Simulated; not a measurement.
Input:

LaCl$_{3}$:
Space group P6₃/m (No. 176); a = b = 7.5476 Å, c = 4.3791 Å, α = β = 90.00°, γ = 120.00°

```json
[
 {"atom": "La", "site": "2c", "symmetry": "-6..", "x": "0.3333", "y": "0.6667", "z": "0.2500"},
 {"atom": "Cl", "site": "6h", "symmetry": "m..", "x": "0.3897", "y": "0.3035", "z": "0.2500"}
]
```

This is the r²SCAN-relaxed structure.

### Question
All from r²SCAN in a plane-wave PAW code, unless another level is named. Give the Bader charges.

### Answer
La +2.15, Cl -0.72 e.

Space group P6_3/m. The workflow started from a Materials Project entry (that database holds measured and hypothetical structures alike); the Crystallography Open Database copy checked does not list it. Its standing as an ambient phase is unchecked. The cell was relaxed with r²SCAN under the symmetry of its start; whether a distortion lowers the energy is not shown. Spin–orbit coupling is left out wherever it is not named.

Potentials: the later of the program's two PAW sets.
